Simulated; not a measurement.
A run. Input:

Input:
```yaml
crystal:
  lattice:
    - [3.4510943917, 0.0, 0.0]
    - [-1.7255471959, 2.9887354141, 0.0]
    - [0.0, 0.0, 4.1376671633]
  atoms:
    - { symbol: Mg, position: [0.6666666667, 0.3333333333, 0.75] }
    - { symbol: Mg, position: [0.3333333333, 0.6666666667, 0.25] }
    - { symbol: O, position: [0.6666666667, 0.3333333333, 0.25] }
    - { symbol: O, position: [0.3333333333, 0.6666666667, 0.75] }
kpoints:
  mp_grid: { grid: [9, 9, 7] }
  band_path:
    path:
      - [[0.0, 0.0, 0.0], [0.5, 0.0, 0.0], [0.3333333333, 0.3333333333, 0.0], [0.0, 0.0, 0.0], [0.0, 0.0, 0.5], [0.5, 0.0, 0.5], [0.3333333333, 0.3333333333, 0.5], [0.0, 0.0, 0.5]]  # Γ-M-K-Γ-A-L-H-A
      - [[0.5, 0.0, 0.5], [0.5, 0.0, 0.0]]  # L-M
      - [[0.3333333333, 0.3333333333, 0.5], [0.3333333333, 0.3333333333, 0.0]]  # H-K
      - [VBM, CBM]
    npoints: 12
basis: { xc_grid: 2 }
hamiltonian:
  xc: lda
  pseudopotentials: { kind: paw }
scf:
  n_extra_bands: 8
  convergence: { dr2_threshold: 0.0000000001 }
  occupations: { method: fixed }
checkpoint: { write: static.run }
output:
  forces: true
  stress: true
  eigenvalues: true
  cutoff_correction: 700 eV
  dos:
    e_range: [-15.0, 12.0]
    de: 0.05
    nscf_kmesh: { grid: [14, 14, 10] }
    projected: { site_lists: { cell: [Mg, O] } }
```

Output (shortened):

```
Pseudopotential: Mg, paw, valence charge 10
Pseudopotential: O, paw, valence charge 6
Functional definition: SPW92
Crystal: 4 atoms, lattice volume = 42.678 Å³
Basis set: ecut = 420 eV, 805 PW (Γ), exchange–correlation on 48×48×60 points (8 copies of the dense FFT grid, shifted against one another)
Bands: 24, of which v1, the nominal top of the filled ones, is band 16 counted from 1 (15 counted from 0)
Symmetry: 24 space group operations
Space group: P63/mmc (ITA 194), of the structure as read, at distance tolerance 3.5e-5 Å
k-points: 48 of 567
SCF iter   1: F=—  HF=-4919.853345 eV  |F-HF|=—  |Δ(HF+E_count)|=         —  Δρ=1.67e-2  dr2=9.83e-2  ethr=1.77e-3  ⟨swp⟩=4.8  Hψ=4599  notcnv=0  defer=276
preconditioner: auto → Resta (q_TF=auto, 2.600 Å⁻¹)
SCF iter   2: F=—  HF=-4919.819449 eV  |F-HF|=—  |Δ(HF+E_count)|=   3.39e-2  Δρ=4.78e-3  dr2=2.89e-3  ethr=3.07e-4  ⟨swp⟩=2.4  Hψ=1873  notcnv=0  defer=287
SCF iter   3: F=—  HF=-4919.817826 eV  |F-HF|=—  |Δ(HF+E_count)|=   1.62e-3  Δρ=1.76e-3  dr2=7.98e-4  ethr=9.03e-6  ⟨swp⟩=2.0  Hψ=1802  notcnv=0  defer=287
SCF iter   4: F=—  HF=-4919.817554 eV  |F-HF|=—  |Δ(HF+E_count)|=   2.72e-4  Δρ=4.35e-4  dr2=4.54e-5  ethr=2.49e-6  ⟨swp⟩=2.0  Hψ=1786  notcnv=0  defer=181
SCF iter   5: F=—  HF=-4919.817541 eV  |F-HF|=—  |Δ(HF+E_count)|=   1.21e-5  Δρ=4.53e-5  dr2=4.36e-7  ethr=1.42e-7  ⟨swp⟩=2.0  Hψ=1414  notcnv=0  defer=126
SCF iter   6: F=—  HF=-4919.817545 eV  |F-HF|=—  |Δ(HF+E_count)|=   3.51e-6  Δρ=2.94e-6  dr2=1.88e-9  ethr=1.36e-9  ⟨swp⟩=2.0  Hψ=1660  notcnv=0  defer=122
SCF iter   7: F=-4919.817545 eV  HF=-4919.817545 eV  |F-HF|=9.09e-13  |Δ(HF+E_count)|=  5.64e-11  Δρ=4.06e-7  dr2=6.16e-11  ethr=1.00e-12  ⟨swp⟩=9.9  Hψ=6112  notcnv=0
SCF 1 converged in 7 iterations: F = -4919.817545 eV  dr2 = 6.16e-11
NSCF: frozen V_eff on 28 k-points
NSCF: frozen V_eff on 28 k-points
NSCF: frozen V_eff on 26 k-points
NSCF: frozen V_eff on 8 k-points
NSCF: frozen V_eff on 3 k-points
NSCF: frozen V_eff on 3 k-points
NSCF: frozen V_eff on 3 k-points
NSCF: frozen V_eff on 3 k-points
NSCF: frozen V_eff on 124 k-points
NSCF: frozen V_eff on 144 k-points
SCF converged after 7 iterations
Free energy (F): -4919.817545 eV
Harris-Foulkes:  -4919.817545 eV  (|F-HF|=9.09e-13)
Internal energy: -4919.817545 eV  (E = F + TS)
E sigma→0 (E₀):  -4919.817545 eV
Estimated correction to a cutoff of 700 eV: -0.017192 eV
Fermi energy:    6.155904 eV
--- Per-component energies (eV) ---
  E_band       = -641.121335
  E_kinetic    = 509.691985
  E_local      = -3609.648066  (includes V_loc(G=0)·N_el)
  E_nonlocal   = 291.527296
  E_hartree    = 1281.234843
  E_xc         = -206.969791
  E_vxc        = -267.125684  (∫ρ·V_xc dr)
  E_paw        = -835.790250  (= ΣΔE_a)
  E_vpaw       = -128.041395  (= ΣTr[D̂ρ^β])
  E_aug_tail   = 0.005132  (compensation charges beyond the density's cutoff)
  E_ewald      = -2350.363496
  E_core_change = 0.494802  (= ΣΔE_core)
  E_smearing   =  0.000000  (= −TS)
  E_closure    = 0.000000  (closes the sum)
  Σ components = -4919.817545   (vs F -4919.817545, Δ=0.00e0)
  [band-id]    e_kinetic+e_local+e_nonlocal+2·e_hartree+e_vxc+e_vpaw+e_augmentation_tail = -641.121045   (vs E_band -641.121335, Δ=2.90e-4)
--- Forces (eV/Å), atoms counted from 1 ---
  atom   1  Mg     0.00000000     0.00000000     0.00000000
  atom   2  Mg     0.00000000     0.00000000     0.00000000
  atom   3  O      0.00000000     0.00000000     0.00000000
  atom   4  O      0.00000000     0.00000000     0.00000000
  max |Σ_I F_I| component: 5.78e-19 eV/Å
--- Stress (GPa, compression-positive) ---
       -0.011430       0.000000       0.000000
        0.000000      -0.011430       0.000000
        0.000000       0.000000      -0.010759
  P = ⅓ Tr σ = -0.0112 GPa (-0.112 kbar)
--- Band table (eV; the first three rows and the last of 48) ---
  k-point 0: bands = ["-65.1854", "-65.1698", "-32.6591", "-32.6339", "-32.6339", "-32.6021", "-32.6021", "-32.5705", "-10.6442", "-9.0967", "2.3751", "4.3493", "4.3493", "5.3063", "5.3063", "6.1559", "9.6480", "15.6431", "18.4626", "18.6384", "18.6384", …
  k-point 1: bands = ["-65.1846", "-65.1706", "-32.6552", "-32.6323", "-32.6323", "-32.6037", "-32.6037", "-32.5755", "-10.5667", "-9.1705", "2.4695", "4.3926", "4.3926", "5.2549", "5.2549", "5.7595", "10.0598", "15.2728", "18.5533", "18.5533", "18.8434", …
  k-point 2: bands = ["-65.1824", "-65.1727", "-32.6442", "-32.6278", "-32.6278", "-32.6080", "-32.6080", "-32.5890", "-10.3493", "-9.3800", "2.7697", "4.5157", "4.5157", "4.9214", "5.1125", "5.1125", "10.9775", "14.3735", "18.5116", "18.5116", "19.8618", …
  k-point 47: bands = ["-65.1765", "-65.1765", "-32.6683", "-32.6683", "-32.6339", "-32.6228", "-32.5820", "-32.5820", "-9.4720", "-9.4720", "2.4411", "2.4411", "3.2599", "3.8715", "5.7059", "5.7059", "14.0332", "14.4322", "17.1202", "17.1202", "19.4142", …
```

Cost: roughly 16 core-seconds on shared cores.

Space group P6_3/mmc. The workflow started from a Materials Project entry (that database holds measured and hypothetical structures alike); the Crystallography Open Database copy checked does not list it. It is not the phase usual at ambient conditions (space group No. 225). The LDA relaxation kept the symmetry of its start; phonons on a q-mesh show no instability.

Potentials: the later of the program's two PAW sets.

The program is a plane-wave DFT code.
